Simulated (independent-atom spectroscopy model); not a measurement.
# X-ray reflectivity of ZnO / CdTe / Al₂O₃

Calculated: specular X-ray reflectivity by Parratt recursion with Névot-Croce roughness and Henke factors; no beam divergence or background; θ is the grazing angle of incidence, not 2θ. Photon energy 8047.8 eV; layers from the top.

| layer | density (g/cm³) | thickness (nm) | roughness of its top (nm) |
| --- | --- | --- | --- |
| ZnO | 5.49 | 14.3 | 0.65 |
| CdTe | 5.05 | 6.01 | 0.73 |
| Al₂O₃ | 3.95 | substrate | 0.89 |

```csv
θ (°),log₁₀ R
0.1,-0.01
0.15,-0.01
0.2,-0.01
0.25,-0.02
0.3,-0.12
0.35,-0.50
0.4,-1.41
0.45,-1.65
0.5,-1.70
0.55,-1.97
0.6,-2.25
0.65,-2.49
0.7,-2.73
0.75,-2.82
0.8,-2.80
0.85,-2.92
0.9,-3.22
0.95,-3.57
1,-3.56
1.05,-3.49
1.1,-3.59
1.15,-3.83
1.2,-4.06
1.25,-4.18
1.3,-4.24
1.35,-4.30
1.4,-4.36
1.45,-4.47
1.5,-4.68
1.55,-4.93
1.6,-4.99
1.65,-4.95
1.7,-5.01
1.75,-5.19
1.8,-5.43
1.85,-5.59
1.9,-5.63
1.95,-5.67
2,-5.76
2.05,-5.90
2.1,-6.08
2.15,-6.27
2.2,-6.38
2.25,-6.42
2.3,-6.48
2.35,-6.61
2.4,-6.82
2.45,-7.02
2.5,-7.12
2.55,-7.17
```

The reflectivity stays below one half from 0.35° on. Away from its ends the grid shows 2 minima deeper than 0.02 in log₁₀ R, and log₁₀ R is -7.2 at 2.55°.
